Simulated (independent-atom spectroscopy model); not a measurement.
## Data sheet for Au from an independent-atom model

Density 19.32 g/cm³ (nominal value); formula mass 197 g/mol; mass fractions Au 100.0 %.

**Electron backscattering and penetration.** Monte Carlo simulation with 6000 electron tracks, free-atom Dirac elastic cross sections and the Joy-Luo stopping power; no straggling, secondaries or channelling.

Beam tilt 45° from the normal.

```csv
beam (keV),backscatter coefficient,mean exit energy / beam energy,depth holding 99 % of tracks (nm),median deposition depth (nm),radius holding 90 % of exits (nm)
3,0.54,0.75,34,8.0,17
7,0.55,0.78,100,27,54
10,0.54,0.79,170,46,92
```

**Electron backscattering and penetration.** Monte Carlo simulation with 6000 electron tracks, free-atom Dirac elastic cross sections and the Joy-Luo stopping power; no straggling, secondaries or channelling.

Beam tilt 0° from the normal.

| beam (keV) | backscatter coefficient | mean exit energy / beam energy | depth holding 99 % of tracks (nm) | median deposition depth (nm) | radius holding 90 % of exits (nm) |
| --- | --- | --- | --- | --- | --- |
| 10 | 0.47 | 0.76 | 180 | 52 | 94 |
| 15 | 0.47 | 0.77 | 340 | 96 | 170 |
| 25 | 0.49 | 0.78 | 730 | 210 | 380 |

**Electron backscattering and penetration.** Monte Carlo simulation with 6000 electron tracks, free-atom Dirac elastic cross sections and the Joy-Luo stopping power; no straggling, secondaries or channelling.

Beam tilt 70° from the normal.

```
beam (keV)  backscatter coefficient  mean exit energy / beam energy  depth holding 99 % of tracks (nm)  median deposition depth (nm)  radius holding 90 % of exits (nm)
         2                     0.65                            0.76                                 18                           3.2                                 11
         5                     0.66                            0.82                                 60                            13                                 33
        25                     0.71                            0.87                                650                           170                                330
```

**Electron backscattering and penetration.** Monte Carlo simulation with 6000 electron tracks, free-atom Dirac elastic cross sections and the Joy-Luo stopping power; no straggling, secondaries or channelling.

Beam tilt 0° from the normal.

```
beam (keV)  backscatter coefficient  mean exit energy / beam energy  depth holding 99 % of tracks (nm)  median deposition depth (nm)  radius holding 90 % of exits (nm)
         5                     0.45                            0.76                                 70                            19                                 31
         7                     0.46                            0.76                                110                            32                                 52
        15                     0.47                            0.77                                340                            95                                160
```

Timing: 4 timed runs behind this needed 0.47 to 1.2 s of wall time each, on one thread of Intel Xeon at 2.6 GHz (Ice Lake). The hosts were shared with other jobs, which can slow a run.
